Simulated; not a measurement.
The relaxed structure here is the omega phase of Ti, a known high-pressure form; the start was made by placing Ti on the sites of that structure type. The usual form of Ti at ambient conditions is hcp (space group No. 194).

The end point of a relaxation of Ti. These are PBEsol (plane waves to 420 eV, PAW, scalar-relativistic) values and carry that method's errors.

```cif
data_Ti3
_chemical_formula_sum 'Ti3'
_space_group_name_H-M_alt 'P 1'
_space_group_IT_number 1
_cell_length_a 4.51410
_cell_length_b 4.51410
_cell_length_c 2.79889
_cell_angle_alpha 90.000
_cell_angle_beta 90.000
_cell_angle_gamma 120.000
loop_
_space_group_symop_operation_xyz
  'x, y, z'
loop_
_atom_site_label
_atom_site_type_symbol
_atom_site_fract_x
_atom_site_fract_y
_atom_site_fract_z
_atom_site_occupancy
Ti1 Ti 0.00000 0.00000 0.00000 1
Ti2 Ti 0.33333 0.66667 0.50000 1
Ti3 Ti 0.66667 0.33333 0.50000 1
```

Question: Find the space group and the Wyckoff positions (tolerance 0.01 Å).

Answer: Space group P6/mmm (No. 191); a = b = 4.514 Å, c = 2.799 Å, α = β = 90.00°, γ = 120.00°

| atom | site | symmetry | x | y | z |
|---|---|---|---|---|---|
| Ti | 1a | 6/mmm | 0.0000 | 0.0000 | 0.0000 |
| Ti | 2d | -6m2 | 0.3333 | 0.6667 | 0.5000 |

Question: Give the shortest distances between elements (the closest pairs, up to four, under 3.6 Å).

Answer: Ti–Ti 2.61 Å.

```json
{
  "volume_per_atom": "16.46 Å³",
  "density": "4.83 g/cm³",
  "band_gap": "zero (metallic)",
  "Density of states at the Fermi level": "about 0.90 states/eV/atom (0.05 eV Fermi–Dirac broadening, 12×12×17 k-mesh)"
}
```

No spin polarisation in the result.

The run could not lose the symmetry of its start, so the end can be a saddle point.

All atoms sit on sites fixed by symmetry, so only the cell could relax.
